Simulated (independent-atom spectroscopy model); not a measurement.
Angle-resolved photoemission from 0.48 nm ZrN on InP

Model calculation of the angle-resolved photoelectron peak ratio of a uniform film on a substrate, with effective attenuation lengths from TPP-2M inelastic mean free paths (nominal band gaps) corrected for elastic scattering by the single-scattering albedo, Dirac-Hartree-Slater cross sections, magic-angle geometry in the dipole approximation. Angles are from the surface normal. Film ZrN (6.52 g/cm³) on InP (4.81 g/cm³), photon energy 1486.7 eV, peaks Zr 3p3/2 (film) and In 3d5/2 (substrate).

Attenuation lengths: 1.71 nm for the film peak in the film, 1.57 nm for the substrate peak in the film and 1.98 nm in the substrate.

The ratio is R = R∞·[1 − exp(−d/(L_f cos θ))]/exp(−d/(L_s cos θ)), with L_f and L_s the first two lengths and R∞ = 0.6376 the ratio of the bulk signals, which holds the third.

```
emission angle (°)  film/substrate ratio
                 0                 0.212
                10                 0.216
                20                 0.228
                30                 0.251
                40                 0.292
                45                 0.322
                50                 0.363
                55                 0.421
```
